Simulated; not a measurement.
An unnamed-code run. Input:

Unnamed-code input:
```yaml
crystal:
  lattice:
    - [2.6003553097, 0.0, 0.0]
    - [0.0, 2.6003553097, 0.0]
    - [0.0, 0.0, 5.9874343005]
  atoms:
    - { symbol: C, position: [0.0, 0.0, 0.75] }
    - { symbol: C, position: [0.0, 0.0, 0.25] }
    - { symbol: C, position: [0.5, 0.0, 0.8882232743] }
    - { symbol: C, position: [0.5, 0.0, 0.1117767257] }
    - { symbol: C, position: [0.0, 0.5, 0.3882232743] }
    - { symbol: C, position: [0.0, 0.5, 0.6117767257] }
kpoints:
  mp_grid: { grid: [16, 16, 7] }
  band_path:
    path:
      - [[0.0, 0.0, 0.0], [0.0, 0.5, 0.0], [0.5, 0.5, 0.0], [0.0, 0.0, 0.0], [0.0, 0.0, 0.5], [0.0, 0.5, 0.5], [0.5, 0.5, 0.5], [0.0, 0.0, 0.5]]  # Γ-X-M-Γ-Z-R-A-Z
      - [[0.0, 0.5, 0.0], [0.0, 0.5, 0.5]]  # X-R
      - [[0.5, 0.5, 0.0], [0.5, 0.5, 0.5]]  # M-A
    npoints: 12
basis: { xc_grid: 2 }
hamiltonian:
  xc: pbe
  pseudopotentials: { kind: paw }
scf:
  n_extra_bands: 12
  convergence: { dr2_threshold: 0.0000000001 }
  occupations: { method: gaussian, width: 0.05 }
checkpoint: { write: metal.run }
output:
  forces: true
  stress: true
  eigenvalues: true
  cutoff_correction: 700 eV
  dos:
    e_range: [-15.0, 12.0]
    de: 0.05
    nscf_kmesh: { grid: [24, 24, 11] }
    projected: { site_lists: { cell: [C] } }
```

Output (shortened):

```
Pseudopotentials: kind: paw
Pseudopotential: C, paw, valence charge 4
Functional definition: PBE
Crystal: 6 atoms, lattice volume = 40.486 Å³
Basis set: ecut = 420 eV, 793 PW (Γ), exchange–correlation on 36×36×90 points (8 copies of the dense FFT grid, shifted against one another)
Bands: 24, of which v1, the nominal top of the filled ones, is band 12 counted from 1 (11 counted from 0)
Symmetry: 16 space group operations
Space group: P42/mmc (ITA 131), of the structure as read, at distance tolerance 3.4e-5 Å
k-points: 180 of 1792
Initial wavefunctions: pseudopotential atomic-orbital guess
Eigensolver: davidson
Functional: x = pbe(κ = 0.804, μ = 0.2195149727645171), c = pbe(β = 0.06672455060314922)
SCF iter   1: F=—  HF=-1502.131591 eV  |F-HF|=—  |Δ(HF+E_count)|=         —  Δρ=1.51e-2  dr2=7.21e-2  ethr=1.77e-3  ⟨swp⟩=5.7  Hψ=19375  notcnv=0  defer=496
all-band conjugate gradients solve this SCF's bands
preconditioner: auto → none
SCF iter   2: F=—  HF=-1502.123252 eV  |F-HF|=—  |Δ(HF+E_count)|=   8.34e-3  Δρ=9.56e-3  dr2=3.43e-2  ethr=3.01e-4  ⟨swp⟩=1.0  Hψ=5762  notcnv=0  defer=594
SCF iter   3: F=—  HF=-1502.113320 eV  |F-HF|=—  |Δ(HF+E_count)|=   9.93e-3  Δρ=9.65e-4  dr2=1.84e-4  ethr=1.43e-4  ⟨swp⟩=2.0  Hψ=6364  notcnv=0  defer=616
SCF iter   4: F=—  HF=-1502.113398 eV  |F-HF|=—  |Δ(HF+E_count)|=   7.78e-5  Δρ=1.83e-4  dr2=7.74e-6  ethr=7.66e-7  ⟨swp⟩=2.0  Hψ=5478  notcnv=0  defer=616
SCF iter   5: F=—  HF=-1502.113444 eV  |F-HF|=—  |Δ(HF+E_count)|=   4.62e-5  Δρ=2.58e-5  dr2=1.63e-7  ethr=3.23e-8  ⟨swp⟩=2.0  Hψ=5288  notcnv=0  defer=616
SCF iter   6: F=—  HF=-1502.113444 eV  |F-HF|=—  |Δ(HF+E_count)|=   5.93e-7  Δρ=5.74e-6  dr2=5.23e-9  ethr=6.80e-10  ⟨swp⟩=2.6  Hψ=5461  notcnv=0  defer=616
SCF iter   7: F=-1502.113444 eV  HF=-1502.113444 eV  |F-HF|=1.09e-11  |Δ(HF+E_count)|=   3.69e-9  Δρ=4.86e-7  dr2=5.74e-11  ethr=1.00e-12  ⟨swp⟩=8.9  Hψ=21380  notcnv=0
SCF 1 converged in 7 iterations: F = -1502.113444 eV  dr2 = 5.74e-11
NSCF: frozen V_eff on 111 k-points
NSCF: frozen V_eff on 546 k-points
SCF converged after 7 iterations
Free energy (F): -1502.113444 eV
Harris-Foulkes:  -1502.113444 eV  (|F-HF|=1.09e-11)
Internal energy: -1502.113045 eV  (E = F + TS)
E sigma→0 (E₀):  -1502.113244 eV
Entropy (-TS):   -0.000399 eV (-0.066 meV/atom)
Estimated correction to a cutoff of 700 eV: -0.021865 eV
Fermi energy:    10.942414 eV
--- Per-component energies (eV) ---
  E_band       = 41.390743
  E_kinetic    = 544.677820
  E_local      = -523.959980  (includes V_loc(G=0)·N_el)
  E_nonlocal   = 161.842007
  E_hartree    = 128.036430
  E_xc         = -288.411658
  E_vxc        = -357.501646  (∫ρ·V_xc dr)
  E_paw        = -595.182057  (= ΣΔE_a)
  E_vpaw       = -39.740398  (= ΣTr[D̂ρ^β])
  E_aug_tail   = 0.000055  (compensation charges beyond the density's cutoff)
  E_ewald      = -929.115661
  E_smearing   = -0.000399  (= −TS)
  E_closure    =  0.000000  (closes the sum)
  Σ components = -1502.113444   (vs F -1502.113444, Δ=0.00e0)
  [band-id]    e_kinetic+e_local+e_nonlocal+2·e_hartree+e_vxc+e_vpaw+e_augmentation_tail = 41.390718   (vs E_band 41.390743, Δ=-2.46e-5)
--- Forces (eV/Å), atoms counted from 1 ---
  atom   1  C      0.00000000     0.00000000     0.00000000
  atom   2  C      0.00000000     0.00000000     0.00000000
  atom   3  C      0.00000000     0.00000000     0.00001893
  atom   4  C      0.00000000     0.00000000    -0.00001893
  atom   5  C      0.00000000     0.00000000     0.00001893
  atom   6  C      0.00000000     0.00000000    -0.00001893
  max |Σ_I F_I| component: 1.94e-16 eV/Å
--- Stress (GPa, compression-positive) ---
        0.000485       0.000000       0.000000
        0.000000       0.000485       0.000000
        0.000000       0.000000       0.000472
  P = ⅓ Tr σ = 0.0005 GPa (0.005 kbar)
  The stress holds the Pulay correction. Without it, at fixed plane waves, as pw.x and ABINIT print it: P = -0.8214 GPa
  The stress includes an estimate of the error left by incomplete SCF convergence (largest component 0.0001 GPa).
--- Band table (eV; the first three rows and the last of 180) ---
  k-point 0: bands = ["-9.6910", "-7.2993", "-5.8234", "0.6725", "2.7828", "4.4432", "4.4432", "6.4848", "6.4848", "8.1666", "10.3447", "10.3447", "14.1333", "15.1310", "16.3521", "16.8449", "16.8449", "18.0661", "19.6733", "19.6733", "21.3071", "22.2247", "24.9766", "25.3825"]
  k-point 1: bands = ["-9.6291", "-7.6358", "-5.3789", "0.0270", "3.4236", "4.4860", "4.4860", "6.3584", "6.3584", "7.9861", "10.5634", "10.5634", "14.1635", "15.0431", "16.3372", "16.3372", "16.4568", "17.9824", "20.1852", "20.1852", "21.4052", "22.3047", "24.8391", "25.3341"]
  k-point 2: bands = ["-9.4439", "-8.1997", "-4.4927", "-1.1147", "4.5436", "4.5998", "4.5998", "6.0802", "6.0802", "7.4707", "11.0962", "11.0962", "14.2565", "14.8419", "15.4022", "15.4022", "16.7153", "17.7487", "21.1285", "21.1285", "21.6902", "22.4586", "24.5662", "25.1376"]
  k-point 179: bands = ["-3.2895", "-3.2895", "-2.7310", "-2.3510", "0.0313", "0.0313", "3.1323", "3.1323", "3.4113", "4.3377", "4.7092", "5.2187", "11.4522", "12.7216", "16.3007", "16.3007", "19.8114", "21.2004", "22.0470", "22.0470", "25.7714", "25.7714", "28.1885", "28.3608"]
  band table: 24 of 24 bands, residual norms ≤ 1.0e-3 eV
```

Cost: about 30 core-seconds (a rough figure) on shared cores.

Space group P4_2/mmc. The start of the workflow was typed in or built on a structure type; neither database checked (COD, Materials Project) lists it. It is not the phase usual at ambient conditions (space group No. 194, 227). The cell was relaxed with PBE under the symmetry of its start; whether a distortion lowers the energy is not shown.

Potentials: the later of the program's two PAW sets.

The unnamed code is a plane-wave DFT program.
